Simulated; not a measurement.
## KTlSe2 in 4 trial structures

KTlSe2 was placed in 4 structures, taken from a database of computed structures, borrowed from other compounds or built from prototypes, and relaxed with PBEsol and then r2SCAN+rVV10 in a PAW code, symmetry kept. Energies are static, from a final single point; gaps are the least over its mesh and special points. Computed values for non-magnetic cells; some structures come from databases, others from prototypes and may be hypothetical.

```json
{"start": "GaCuS2 type (No. 122)", "ends in": "I-42d", "volume (Å³/atom)": "32.64", "energy, r2SCAN+rVV10 (meV/atom)": "65", "gap, r2SCAN+rVV10 (eV)": "0.85", "shaken (PBEsol)": "falls 6 meV"}
{"start": "MgZrN2 type (No. 141)", "ends in": "I4_1/amd", "volume (Å³/atom)": "29.63", "energy, r2SCAN+rVV10 (meV/atom)": "104", "gap, r2SCAN+rVV10 (eV)": "1.20", "shaken (PBEsol)": "falls 64 meV"}
{"start": "LiGaO2 type (No. 166)", "ends in": "R-3m", "volume (Å³/atom)": "28.37", "energy, r2SCAN+rVV10 (meV/atom)": "88", "gap, r2SCAN+rVV10 (eV)": "0.62", "shaken (PBEsol)": "returns (8 atoms)"}
{"start": "database cell I4/mcm (8 atoms)", "ends in": "I4/mcm", "volume (Å³/atom)": "28.47", "energy, r2SCAN+rVV10 (meV/atom)": "0", "gap, r2SCAN+rVV10 (eV)": "1.35", "shaken (PBEsol)": "returns (16 atoms)"}
```
Energies count from the lowest cell; the last column tells what a randomly displaced small cell does when relaxed without symmetry, which tests only the distortions that fit it.

Of the symmetric cells the lowest is the one started from database cell I4/mcm (8 atoms), which ends in I4/mcm (No. 140), 65 meV an atom below the next (GaCuS2 type (No. 122)). Other structures, not tried here, could lie lower.

The falls are PBEsol's, in meV an atom on the shaken cell's own mesh; a cell that falls isn't a minimum, and its place in the table may change once it distorts.

The cells in order of energy (the first three):
- database cell I4/mcm (8 atoms): I4/mcm, 28.47 Å³ an atom. Around K lie 8 Se at 3.44 Å and 2 K at 3.54 Å; around Tl lie 4 Se at 2.69 Å; around Se lie 2 Tl at 2.69 Å and 4 K at 3.44 Å.
- GaCuS2 type (No. 122): I-42d, 32.64 Å³ an atom. K has 4 Se at 3.26 Å; Tl has 4 Se at 2.65 Å; Se has 2 Tl at 2.65 Å and 2 K at 3.26 Å.
- LiGaO2 type (No. 166): R-3m, 28.37 Å³ an atom. K has 6 Se at 3.28 Å; Tl has 6 Se at 2.86 Å; Se has 3 Tl at 2.86 Å and 3 K at 3.28 Å.

The lowest symmetric cell:
```yaml
crystal:
  lattice:
    - [-4.01199, 4.01199, 3.53790]
    - [4.01199, -4.01199, 3.53790]
    - [4.01199, 4.01199, -3.53790]
  atoms:
    - { symbol: K, position: [0.25000, 0.25000, 0.00000] }
    - { symbol: K, position: [0.75000, 0.75000, 0.00000] }
    - { symbol: Tl, position: [0.75000, 0.25000, 0.50000] }
    - { symbol: Tl, position: [0.25000, 0.75000, 0.50000] }
    - { symbol: Se, position: [0.67892, 0.17892, 0.85784] }
    - { symbol: Se, position: [0.32108, 0.82108, 0.14216] }
    - { symbol: Se, position: [0.17892, 0.32108, 0.50000] }
    - { symbol: Se, position: [0.82108, 0.67892, 0.50000] }
```

Spin-orbit coupling is left out; in compounds of Pb, Bi, Tl or Hg it can lower a gap by up to about 1 eV, split its edges or invert the bands.

Wall time of the runs: r2SCAN+rVV10 single point (4 runs, 4 to 8 atoms), 26 to 45 s each on 2 threads; r2SCAN+rVV10 relaxation (4 runs, 4 to 8 atoms), 48 to 98 s each on 2 threads; PBEsol relaxation (8 runs, 4 to 16 atoms), 14 s to 4.5 min each on 2 threads, plus one NVIDIA H100 GPU for 3 of the runs. They ran on 2 threads of AMD EPYC 7R13 (Zen 3) or Arm Neoverse V2, plus one NVIDIA H100 GPU for 3 of the runs. Launch command of the longest: `dft run input.yaml --threads 2 --pin off --max-ram 29491MiB --backend cpu --events-out ev --progress --plain --runs-dir out`. The times give a sense of scale, and aren't a controlled comparison. The hosts were shared, and the program was a development build.
